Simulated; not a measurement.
Energy ranking of ScGaS structures

Theory: DFT PBE, scalar-relativistic, plane waves, PAW. Settings: cutoff 420 eV, Γ-centred meshes spaced at most about 0.3 Å⁻¹, and about 0.25 Å⁻¹ or finer for metals (2π included), Gaussian smearing. Spin is collinear in cells that carry moments; the others ran without spin or lost their moments.

Energies over the elements count from the elements' standard structures at the same level, with no fitted energy shifts.

These are static total energies at zero pressure. Only the structures computed here compete, so a lower one can exist. The reference form of S is held partly by dispersion forces, which this level lacks. The magnetic state reached may not be the lowest.

Invented guesses were relaxed alike, and ends that match in structure, energy and magnetic state were merged. ΔE counts from the first row. Coordination counts S atoms around Ga and Sc (those within 1.25 times the shortest such distance or 1.15 times the sum of covalent radii, 1.27 where that leaves under three; the shortest distance is added where it exceeds 1.18 times the sum of covalent radii). The ends were matched against large subsets of the Crystallography Open Database and the Materials Project, so a missing match doesn't prove that a structure is unreported.

| # | reached from | type and space group | atoms | Å³/atom | coordination | ΔE (meV/atom) | gap on mesh (eV) | moments | in databases |
| --- | --- | --- | --- | --- | --- | --- | --- | --- | --- |
| 1 | PrTiGe type (P4/nmm) | P4/nmm (No. 129) | 6 | 18.7 | Sc 5, Ga 4 from 3.7 Å | 0 | 0.00 | none | no match |
| 2 | LiMnAs type (P4/nmm) | P4/nmm (No. 129) | 6 | 23.0 | Sc 4, Ga 4 from 3.3 Å | 338 | 0.00 | none | no match |
| 3 | BaCuGe type (P-6m2) | P-6m2 (No. 187) | 3 | 18.6 | Sc 6, Ga 3 | 622 | 0.00 | none | no match |
| 4 | random cell | P4/mmm (No. 123) | 3 | 26.8 | Sc 2, Ga 8 from 3.8 Å | 682 | 0.00 | none | no match |
| 5 | SrAgP type (P6_3/mmc) | P6_3/mmc (No. 194) | 6 | 19.0 | Sc 6, Ga 3 | 746 | 0.00 | none | no match |
| 6 | HoAlGa type (P-6m2) | P-6m2 (No. 187) | 3 | 19.9 | Sc 6, Ga 6 from 3.1 Å | 1032 | 0.00 | none | no match |
| 7 | random cell | P4/mmm (No. 123) | 3 | 23.9 | Sc 8 from 3.7 Å, Ga 4 | 1359 | 0.00 | parallel, 0.3 μB | no match |

The lowest: Space group P4/nmm (No. 129), tetragonal, a = 3.643 Å, c = 8.473 Å. Sc is surrounded by 5 S at 2.63–2.69 Å, 4 Ga at 3.19 Å and 4 Sc at 3.64 Å; Ga is surrounded by 4 Ga at 2.58 Å and 4 Sc at 3.19 Å; around S lie 5 Sc at 2.63–2.69 Å. Its energy over the elements is −1.13 eV/atom. Whether it is stable depends on the other phases of the system, which aren't compared here. An observed structure of this formula, if there is one, may be missing.

```cif
data_structure
_symmetry_space_group_name_H-M 'P4/nmm:1'
_symmetry_Int_Tables_number 129
_cell_length_a 3.6429
_cell_length_b 3.6429
_cell_length_c 8.4734
_cell_angle_alpha 90.000
_cell_angle_beta 90.000
_cell_angle_gamma 90.000
_cell_volume 112.45
loop_
_atom_site_label
_atom_site_type_symbol
_atom_site_symmetry_multiplicity
_atom_site_Wyckoff_symbol
_atom_site_fract_x
_atom_site_fract_y
_atom_site_fract_z
_atom_site_occupancy
Sc1 Sc 2 c 0.50000 0.00000 0.69079 1
Ga1 Ga 2 a 0.00000 0.00000 0.00000 1
S1 S 2 c 0.50000 0.00000 0.37379 1
```

The second: Space group P4/nmm (No. 129), tetragonal, a = 4.786 Å, c = 6.034 Å. Around Sc lie 4 S at 2.52 Å, 2 Ga at 3.02 Å and 4 Sc at 3.38 Å; Ga is surrounded by 2 Sc at 3.02 Å, 4 S at 3.28 Å and 4 Ga at 3.38 Å; S is surrounded by 4 Sc at 2.52 Å and 4 Ga at 3.28 Å. Counting S atoms around Ga and Sc, the first has Sc 5, Ga 4 from 3.7 Å and the second has Sc 4, Ga 4 from 3.3 Å. Cells relaxed within their symmetry can be saddle points.

```
CELL_PARAMETERS angstrom
4.78594 0.00000 0.00000
0.00000 4.78594 0.00000
0.00000 0.00000 6.03399
ATOMIC_POSITIONS crystal
Sc 0.00000 0.00000 0.50000
Sc 0.50000 0.50000 0.50000
Ga 0.00000 0.00000 0.00000
Ga 0.50000 0.50000 0.00000
S 0.00000 0.50000 0.62936
S 0.50000 0.00000 0.37064
```

Some types were kept out of the candidates beforehand, so the set may lack a known form.
